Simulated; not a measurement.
BaO:
```
BaO
1.0
    0.00000     2.77200     2.77200
    2.77200     0.00000     2.77200
    2.77200     2.77200     0.00000
Ba O
1 1
Direct
  0.00000   0.00000   0.00000
  0.50000   0.50000   0.50000
```

Relaxed with r²SCAN.

### Question
Give the Bader charges and basin volumes of the independent atoms, the unnamed program at the r²SCAN level (PAW).

### Answer


| atom | Bader charge (e) | Bader volume (Å³) |
|---|---|---|
| Ba1 | +1.48 | 25.0 |
| O2 | -1.48 | 17.6 |

Space group Fm-3m (rock salt). Symmetry was held in the r²SCAN relaxation. Spin–orbit coupling is left out wherever it is not named.

Potentials: the later of the program's two PAW sets.
